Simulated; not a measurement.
V$_{2}$OSeTe:
```xyz
5
Lattice="3.9129 0.0000 0.0000 0.0000 3.9129 0.0000 0.0000 0.0000 34.0000" Properties=species:S:1:pos:R:3 pbc="T T F"
O      0.0000     0.0000    17.1928
V      0.0000     1.9564    17.1393
V      1.9564     0.0000    17.1393
Te     1.9564     1.9564    15.1519
Se     1.9564     1.9564    18.8481
```
The run is spin-polarised.
Free-standing layer in the xy plane with vacuum along z and no interaction between images.

Relaxed with PBE.

Q: All from the unnamed program at the PBE level (PAW), unless another level is named. Give the net moment.

A: 0.00 μB per atom.

Q: Predict the magnetic order.

A: antiferromagnetic.

Space group P4mm (V2Se2O-type). The layer was typed in or built on a layer type; whether it exists free-standing was not checked. The PBE relaxation kept the symmetry of its start, as lowered by the spin order; its stability against distortions is not shown here. Spin order of the final state: antiferromagnetic, chosen from 3 collinear starts compared on coarse meshes (ties went to the first, and starts can fall back to one state), not a proven ground state. No Hubbard U is applied. Spin–orbit coupling is left out wherever it is not named.

Potentials: the later of the program's two PAW sets.
